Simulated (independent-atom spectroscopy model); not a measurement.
k-ratios are calculated against notional pure-element standards by Monte Carlo with 8000 tracks; absorption is included, secondary fluorescence is not, and H to Be give no line.

Q: At 10 keV and take-off angle 40° a compound of density 17.766 g/cm³ gives the k-ratios Ti Kα 0.0950, Pt Mα 0.900. It holds only these elements. What is its simplest formula?

A: The composition follows by iterating the matrix correction: TiPt₃, with mass fractions Ti 7.6 %, Pt 92.4 %. The matrix corrections, mass fraction over k-ratio, are Ti 0.80, Pt 1.03; the escaping fractions of the generated X-rays are Ti 0.92, Pt 0.87.

Run: 0.33 s of CPU time on 1 thread of Intel(R) Xeon(R) Processor @ 2.60GHz (shared host), peak memory 0.87 GiB. The time includes the standards where they had not yet been cached.
